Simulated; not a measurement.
A distorted cell of hypothetical Ga (diamond):

```
CELL_PARAMETERS angstrom
      0.00000     5.88432     5.88432
      2.94216     0.00000     2.94216
      2.94216     2.94216     0.00000
ATOMIC_POSITIONS crystal
  Ga 0.37500 0.71990 0.76944
  Ga 0.87500 0.78010 0.73056
  Ga 0.25000 0.46990 0.51944
  Ga 0.75000 0.53010 0.48056
```

Computed with PBE (plane waves to 420 eV, PAW, scalar-relativistic). k mesh 7×14×14 (Γ-centred), Fermi-Dirac smearing 0.05 eV. Compression counts positive. With partly filled bands, energies and forces of such displacements shift with the k mesh and the smearing. Ga was placed on the diamond prototype; in this space group it isn't among the measured cells at hand, so it is a hypothetical phase, unless it forms under other conditions. Ga was relaxed with its symmetry unable to fall.

Task: What forces act on the atoms (eV/Å, Cartesian)?

Result: 
```json
[
 {"atom": "Ga1", "Fx": "-0.021", "Fy": "0.025", "Fz": "-0.002"},
 {"atom": "Ga2", "Fx": "-0.010", "Fy": "0.005", "Fz": "0.029"},
 {"atom": "Ga3", "Fx": "0.010", "Fy": "-0.005", "Fz": "-0.029"},
 {"atom": "Ga4", "Fx": "0.021", "Fy": "-0.025", "Fz": "0.002"}
]
```

(For displaced atoms, the force is minus the slope of the energy, and its curvature is a force constant, which sets phonon frequencies.)
